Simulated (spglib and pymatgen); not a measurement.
ZnF2: tetragonal, a = 4.7029 Å, b = 4.7029 Å, c = 3.1329 Å, α = 90.00°, β = 90.00°, γ = 90.00°.

Q: Compute d for (121) and (232) and their interplanar angle.

A: d(121) = 1.746 Å, d(232) = 1.002 Å, angle between normals 8.2°; both lie in the zone [1 0 -1].

Q: Give the spacings of the planes (3 3 -1) and (320) and the angle between them.

A: d(3 3 -1) = 1.045 Å, d(320) = 1.304 Å, angle between normals 22.4°; both lie in the zone [2 -3 -3].

Q: Compute d for (111) and (2 -1 2) and their interplanar angle.

A: d(111) = 2.280 Å, d(2 -1 2) = 1.256 Å, angle between normals 44.5°; both lie in the zone [1 0 -1].

The structure is the DFT-relaxed one (GGA, GGA+U or r2SCAN) of Materials Project entry mp-1873. Analysis: spglib and pymatgen, 0.01 Å.
